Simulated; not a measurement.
SiOs:
```
CELL_PARAMETERS angstrom
      4.75781     0.00000     0.00000
      0.00000     4.75781     0.00000
      0.00000     0.00000     4.75781
ATOMIC_POSITIONS crystal
  Si 0.16446 0.33554 0.66446
  Si 0.33554 0.66446 0.16446
  Si 0.66446 0.16446 0.33554
  Si 0.83554 0.83554 0.83554
  Os 0.87641 0.62359 0.37641
  Os 0.62359 0.37641 0.87641
  Os 0.37641 0.87641 0.62359
  Os 0.12359 0.12359 0.12359
```

Tensor components refer to the Cartesian frame of this cell.

Question: Give the high-frequency dielectric tensor and the Born effective charge tensors of the independent atoms from DFPT, r²SCAN in a plane-wave PAW code.

Answer: 
ε∞:
```
21.1  0.00  0.00
0.00  21.1  0.00
0.00  0.00  21.1
```
Z* of atom 1 (Si), rows: field, columns: displacement, in e:
```
 4.24  -0.43   0.09
-0.09   4.24  -0.43
 0.43  -0.09   4.24
```
Z* of atom 5 (Os), rows: field, columns: displacement, in e:
```
-4.24   0.02   0.60
-0.60  -4.24   0.02
-0.02  -0.60  -4.24
```

Space group P2_13. The first step of the workflow began from a Materials Project structure, measured or hypothetical; the Crystallography Open Database files this formula in space group No. 198, but the cells were not matched. Whether it is the stable phase at ambient conditions was not checked. Symmetry was held in the r²SCAN relaxation; whether a distortion lowers the energy is not shown. No spin polarisation was allowed. Spin–orbit coupling is left out wherever it is not named.

Potentials: the later of the program's two PAW sets.
